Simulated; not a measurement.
ZnTe (zinc blende, space group No. 216) at seven volumes, the unnamed program at the r²SCAN level (PAW), scaled uniformly. One row is withheld.

```json
[
 {"V (Å³/atom)": "25.991", "P (GPa)": "?", "gap on the k-mesh (eV)": "?"},
 {"V (Å³/atom)": "26.848", "P (GPa)": "3.55", "gap on the k-mesh (eV)": "2.11"},
 {"V (Å³/atom)": "27.705", "P (GPa)": "1.63", "gap on the k-mesh (eV)": "1.95"},
 {"V (Å³/atom)": "28.562", "P (GPa)": "0.00", "gap on the k-mesh (eV)": "1.79"},
 {"V (Å³/atom)": "29.419", "P (GPa)": "-1.37", "gap on the k-mesh (eV)": "1.64"},
 {"V (Å³/atom)": "30.275", "P (GPa)": "-2.54", "gap on the k-mesh (eV)": "1.50"},
 {"V (Å³/atom)": "31.132", "P (GPa)": "-3.52", "gap on the k-mesh (eV)": "1.37"}
]
```

Problem. Fit the shown pressures and predict the withheld one.

Solution. P = (3/2)B₀(x^(7/2) − x^(5/2))[1 + (3/4)(B′ − 4)(x − 1)] with x = (V₀/V)^(2/3). Least squares on the six rows gives V₀ = 28.563 Å³/atom, B₀ = 49.8 GPa, B′ = 4.57. At V = 25.991, x = 1.0649 and P = 5.83 GPa. The run itself gave 5.82 GPa.

Problem. Do the same for the gap.

Solution. A parabola in y = ln(V/V₀) gives E_g = 1.79 + (-5.1)y + (2)y² eV; at y = -0.0944 that is 2.29 eV. The run gave 2.28 eV.

Space group F-43m (zinc blende). The r²SCAN relaxation kept the symmetry of its start; of distortions, only those at the zone centre were tested. Spin–orbit coupling is left out wherever it is not named.

Potentials: the later of the program's two PAW sets.
